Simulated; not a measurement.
antiAuCu3-structured Pa3Ni

Level of theory: DFT, PBEsol, scalar-relativistic, collinear spin; plane waves to 420 eV with PAW datasets, 8×8×8 k-mesh, Gaussian smearing of 0.05 eV; PAW files: the program's generated set soft_2.

```xyz
4
Lattice="4.3483 0.0000 0.0000 0.0000 4.3483 0.0000 0.0000 0.0000 4.3483" Properties=species:S:1:pos:R:3 pbc="T T T"
Pa    0.0000    2.1742    2.1742
Pa    2.1742    2.1742    0.0000
Pa    2.1742    0.0000    2.1742
Ni    0.0000    0.0000    0.0000
```

This is a trial structure made by placing the elements on a prototype's sites, so it needn't be the stable form.

Magnetic state: non-magnetic, site spin moments none.

Cell and atoms are those of this level's equilibrium.

Path: Γ–X–M–Γ–R–X | R–M, with Γ = (0.000, 0.000, 0.000), X = (0.000, 0.500, 0.000), M = (0.500, 0.500, 0.000), R = (0.500, 0.500, 0.500) in reciprocal vectors of the calculation's cell.

Problem. Is it a metal or an insulator, and if it has a gap, where are the band edges on this path?

Solution. A metal: bands cross the Fermi level.

Levels between -4 and 4 eV from the Fermi level at the path's named points (both spins alike):
```tsv
point	below E_F (eV)	above E_F (eV)
Γ	-3.47 -3.47 -3.15 -3.15 -3.15 -0.71 -0.71 -0.71 -0.42	0.15 0.15 0.44 0.44 0.44 0.95 0.95 0.95 1.09 1.09 1.09 2.03 2.03 2.03 2.24 2.24 2.24 2.52 2.52 2.80 2.80 2.80
X	-3.42 -3.01 -2.51 -2.09 -2.04 -1.98 -1.75 -1.67 -1.67 -0.60 -0.60	0.15 0.37 0.54 0.54 0.63 0.71 0.71 0.96 1.22 1.36 1.36 1.59 1.80 1.80 2.07 2.23 2.23 2.42 2.45 2.45 2.51 3.72
M	-3.02 -2.25 -2.23 -1.74 -1.66 -1.66 -1.54 -1.35 -1.35 -0.66 -0.36 -0.36	0.15 0.15 0.27 0.58 0.70 1.05 1.06 1.06 1.11 1.47 1.47 1.93 2.17 2.29 2.29 2.47 2.71 2.71 2.71 2.83 2.92 3.85
R	-2.94 -2.94 -2.94 -1.63 -1.63 -0.91 -0.91 -0.91 -0.67 -0.34 -0.34 -0.34	0.52 0.52 0.52 0.79 0.79 1.51 1.51 1.51 1.99 1.99 1.99 2.14 2.14 2.14 2.72 2.72 2.91 2.91 2.91 3.32
```

With 57 valence electrons in the calculation's cell and no magnetic order, the bands, two electrons each, can't all be full or empty: band theory demands a metal. (Only strong correlation, outside this picture, could make a Mott insulator of it.)

No spin–orbit coupling, a notable omission for heavy elements. The starting moments died out; a magnetic state reached from other starts isn't excluded.

Cost: the run behind this (4 atoms in its input, 3 SCF iterations) took 20 s of wall time on 4 threads (processor not recorded). The program was a development build.
